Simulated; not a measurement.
ScPt3 (Cu3Au type), relaxed with PBEsol (plane waves, PAW): a = b = c = 3.951 Å, α = β = γ = 90.00°.

- ΔH_f (eV/atom) = -1.07

Task: The same phase is relaxed and computed with r²SCAN in the same code. What are the cell and these values now?

Result: a = 3.977 Å, b = 3.977 Å, c = 3.977 Å, α = 90.00°, β = 90.00°, γ = 90.00°.

- ΔH_f (eV/atom) = -1.13

Standing as an ambient phase not checked: ScPt3, Cu3Au type. All cells were relaxed under the symmetry of their starts (and spin orders); stability against distortions was not tested throughout. Rows with no word on spin ran without spin polarisation. Scalar-relativistic: spin–orbit coupling is off unless named, which matters more the heavier the elements.

Potentials: the later of the program's two PAW sets.

The program is a plane-wave DFT code.

Formation energies count from the lowest solids of the elements computed at the same level, not from gases.
